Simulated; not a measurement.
## TePbF6 (Fm-3m) at 2 levels of theory

One geometry, relaxed with PBE; plane waves with PAW potentials, scalar-relativistic unless the row names spin-orbit coupling. No spin polarisation but for the spin–orbit row. Gaps are the least over mesh and band path; pressure is positive in compression.

```cif
data_structure
_symmetry_space_group_name_H-M 'Fm-3m'
_symmetry_Int_Tables_number 225
_cell_length_a 9.1442
_cell_length_b 9.1442
_cell_length_c 9.1442
_cell_angle_alpha 90.000
_cell_angle_beta 90.000
_cell_angle_gamma 90.000
_cell_volume 764.62
loop_
_atom_site_label
_atom_site_type_symbol
_atom_site_symmetry_multiplicity
_atom_site_Wyckoff_symbol
_atom_site_fract_x
_atom_site_fract_y
_atom_site_fract_z
_atom_site_occupancy
Te1 Te 4 a 0.00000 0.00000 0.00000 1
Pb1 Pb 4 b 0.50000 0.00000 0.00000 1
F1 F 24 e 0.00000 0.00000 0.77077 1
```

| level | cutoff (eV) | k mesh | gap (eV) | pressure (GPa) |
| --- | --- | --- | --- | --- |
| PBE | 420 | 4×4×4 | 2.60 | 0.0 |

What comes out on the same cell with PBE with spin-orbit coupling?

| level | cutoff (eV) | k mesh | gap (eV) | pressure (GPa) |
| --- | --- | --- | --- | --- |
| PBE with spin-orbit coupling | 420 | 4×4×4 | 1.51 | 0.0 |

Spin-orbit coupling matters for the bands of heavy elements and enters only rows that name it.

The cell was found from a structure generator's guess, not taken from experiment.

Wall-clock times with 8 atoms in the input, where recorded: PBE cell relaxation, 2.4 s; PBE single point, 20 s; PBE single point with spin-orbit coupling, 58 s. They ran on 4 threads of Arm Neoverse V2. This isn't a like-for-like benchmark. The hosts were shared, so the times are rough. The program was a development build.
